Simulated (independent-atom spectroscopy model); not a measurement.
## X-ray reflectivity of Fe / MgF₂ / Al₂O₃

Model calculation of the specular X-ray reflectivity by Parratt recursion with Névot-Croce roughness and Henke factors; no beam divergence or background; θ is the grazing angle of incidence, not 2θ. Photon energy 8047.8 eV; layers from the top.

| layer | density (g/cm³) | thickness (nm) | roughness of its top (nm) |
| --- | --- | --- | --- |
| Fe | 6.93 | 21.2 | 0.71 |
| MgF₂ | 3.07 | 15.1 | 0.52 |
| Al₂O₃ | 3.95 | substrate | 0.26 |

(θ (°), log₁₀ R): (0.080, -0.03), (0.110, -0.04), (0.140, -0.05), (0.170, -0.06), (0.200, -0.08), (0.230, -0.09), (0.260, -0.12), (0.290, -0.15), (0.320, -0.21), (0.350, -0.33), (0.380, -0.60), (0.410, -1.09), (0.440, -1.26), (0.470, -1.15), (0.500, -1.36), (0.530, -1.94), (0.560, -2.14), (0.590, -1.92), (0.620, -1.92), (0.650, -2.00), (0.680, -2.21), (0.710, -2.73), (0.740, -3.05), (0.770, -2.50), (0.800, -2.37), (0.830, -2.55), (0.860, -2.92), (0.890, -3.28), (0.920, -3.47), (0.950, -3.35), (0.980, -3.02), (1.010, -2.91), (1.040, -3.09), (1.070, -3.67), (1.100, -4.46), (1.130, -3.74), (1.160, -3.56), (1.190, -3.57), (1.220, -3.57), (1.250, -3.68)

The reflectivity stays below one half from 0.35° on. Away from its ends the grid shows 5 minima deeper than 0.02 in log₁₀ R, and log₁₀ R is -3.7 at 1.25°.
